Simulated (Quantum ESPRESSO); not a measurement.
## SiO$_{2}$ (changed cell): field gradients at the nuclei

```
CELL_PARAMETERS angstrom
      5.06052     0.00000     0.00000
     -2.53026     4.38254     0.00000
      0.00000     0.00000     5.54135
ATOMIC_POSITIONS crystal
  Si 0.00000 0.50000 0.33333
  Si 0.50000 0.00000 0.00000
  Si 0.50000 0.50000 0.66667
  O  0.59192 0.79596 0.83333
  O  0.79596 0.59192 0.50000
  O  0.20404 0.79596 0.16667
  O  0.40808 0.20404 0.83333
  O  0.20404 0.40808 0.50000
  O  0.79596 0.20404 0.16667
```
The cell was made here from a computed Materials Project entry: O4 and its equivalents moved by 0.04 Å along (0.87, 0.50, 0.00), space group kept. The parent is SiO2 in P6₄22; whether this form has been observed was not checked. Stability against distortions was not tested.

Convention: |Vzz| is the largest principal value, η_Q = (Vxx − Vyy)/Vzz, |C_Q| = |eQVzz/h|. Cores are frozen. Against all-electron runs on small test molecules, this scheme's |Vzz| missed by −6 % on Si, −2 to +6 % on O. The structure is static (0 K, no zero-point motion).

Quadrupole moments taken as inputs (sizes, barn, from the tables of PySCF and pymatgen): ¹⁷O 0.0256.

What do the calculations give at each independent site (field gradients by PBE PAW (JTH datasets; density from pw.x of a modified build of Quantum ESPRESSO, gradients reconstructed from it by a script), 22.5 Ha, k-mesh 5×5×4 through Γ)?


```csv
site,site symmetry,Vzz (10²¹ V/m²),η_Q,∣C_Q∣ (MHz)
"Si (atoms 1, 2, 3)",222,0.43,0.68,–
"O (atoms 4, 5, 6, 7, 8, 9)",2,9.37,0.10,5.80 (¹⁷O)
```
